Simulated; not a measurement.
GaIr$_{3}$C (anti-perovskite, Pm-3m), DFT-r²SCAN with PAW potentials, all energies at zero smearing, with the estimated change up to a 700 eV cutoff added, with one set of potentials and settings (totals compare only within such a set). Cell of 5 atoms (1 Ga, 3 Ir, 1 C): -39890.236 eV.

```json
[
 {"element": "Ga", "reference phase": "Cmce, 4 atoms in the cell", "E (eV/atom)": "-3790.2722"},
 {"element": "Ir", "reference phase": "Fm-3m, 1 atoms in the cell", "E (eV/atom)": "-11950.0469"},
 {"element": "C", "reference phase": "P6_3/mmc, 4 atoms in the cell", "E (eV/atom)": "-251.6688"}
]
```

Formation energy per atom, worked out: (-39890.236 − 1×(-3790.2722) − 3×(-11950.0469) − 1×(-251.6688))/5 = 0.369 eV/atom (36 kJ per mol of atoms), at 0 K, without zero-point energy or fitted corrections.

The start of the workflow was typed in or built on a structure type; neither database checked (COD, Materials Project) lists it. Its standing as an ambient phase is unchecked. The cell was relaxed with r²SCAN under the symmetry of its start; its stability against distortions is not shown here. The run is not spin-polarised. Its formation energy is positive at this level, so the cell may be metastable or incomplete. The references are the lowest solids computed at this level, not always the standard phases. Spin–orbit coupling is left out wherever it is not named.

Potentials: the earlier of the program's two PAW sets. The files were generated under PBE; for other functionals the program regenerates the frozen cores, and for LDA and PBEsol the local potential too.
